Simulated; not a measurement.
**BaScO₂F (P4/mmm), a vibration from a frozen displacement**

All numbers below come from DFT PBE, scalar-relativistic, plane waves, PAW. The runs took a 420 eV cutoff, a Γ-centred 6×6×6 mesh and Gaussian smearing (0.05 eV). Spin–orbit coupling is left out, which matters for the heavy elements here. No spin polarisation. Energies are free energies at this smearing, counted from the undisturbed cell; pressure is positive in compression.

Reference structure (relaxed at this level; it needn't be the usual structure):

```
Ba Sc O F
1.0
     4.19236    0.00000    0.00000
     0.00000    4.19236    0.00000
     0.00000    0.00000    4.19557
Ba Sc O F
1 1 2 1
Direct
  0.50000 0.50000 0.50000
  0.00000 0.00000 0.00000
  0.50000 0.00000 0.00000
  0.00000 0.50000 0.00000
  0.00000 0.00000 0.50000
```

Every O atom is moved by x along the Cartesian unit vector (0.707, 0.707, 0.000); the cell and all other atoms stay fixed. The cell's volume is 73.74 Å³; the moved atoms weigh 31.998 u together and the others 201.281 u. Some rows repeat others by symmetry and weren't run.

| x (Å) | ΔE (meV/cell) | total force on the moved atoms along the move (eV/Å) | pressure (GPa) |
| --- | --- | --- | --- |
| -0.2000 | 120.86 | 1.3520 | 1.9910 |
| -0.1750 | 89.92 | 1.1266 | 1.5216 |
| -0.1500 | 64.35 | 0.9221 | 1.1157 |
| -0.1250 | 43.66 | 0.7365 | 0.7730 |
| -0.1000 | 27.39 | 0.5677 | 0.4931 |
| -0.0750 | 15.16 | 0.4127 | 0.2759 |
| -0.0500 | 6.66 | 0.2688 | 0.1209 |
| -0.0250 | 1.65 | 0.1325 | 0.0281 |
| 0.0000 | 0.00 | 0.0000 | -0.0029 |
| 0.0250 | 1.65 | -0.1325 | 0.0281 |
| 0.0500 | 6.66 | -0.2688 | 0.1209 |
| 0.0750 | 15.16 | -0.4127 | 0.2759 |
| 0.1000 | 27.39 | -0.5677 | 0.4931 |
| 0.1250 | 43.66 | -0.7365 | 0.7730 |
| 0.1500 | 64.35 | -0.9221 | 1.1157 |
| 0.1750 | 89.92 | -1.1266 | 1.5216 |
| 0.2000 | 120.86 | -1.3520 | 1.9910 |

Question: What frequency belongs to this motion?

Answer: The force constant is k = −dF/dx = 5.300 eV/Å², from the parabola through x = -0.0250, 0 and 0.0250. In every cell the moved atoms swing against the rest, so the mass is μ = m₁m₂/(m₁ + m₂) = 27.609 u, and ν̃ = 521.5 cm⁻¹ × √(|k|/μ) = 228 cm⁻¹. The pattern needn't be a normal mode: ν̃² is then a weighted mean of the squared nonzero frequencies at the zone centre of this cell, taken without macroscopic field, so it lies between the lowest and the highest of them.

Question: How far does the harmonic law reach?

Answer: At x = -0.200 Å, kx²/2 = 106.01 meV against the computed 120.86 meV (+14.0 %): the well stiffens in this direction at large amplitude.

Question: The pressure changes with x². What does that say about the frequency under compression?

Answer: With E = k(V)x²/2, k ∝ V^(−2γ) and x scaling with the cell as V^(1/3), P − P0 = −∂E/∂V = (2γ − 2/3) ΔE/V. At x = 0.0500 Å, V(P − P0) = 73.74 × 0.12380 / 160.2 eV = 56.98 meV and ΔE = 6.66 meV, so γ = 1/3 + V(P − P0)/(2ΔE) = 4.61. This is the Grüneisen parameter of the motion under uniform scaling of the cell: shrinking the cell evenly by 1 % in volume raises the frequency by about 4.61 %.

Cost: 9 runs of about 0.74 core-minutes in all, on Intel Xeon 6975P-C (Granite Rapids) (shared hosts).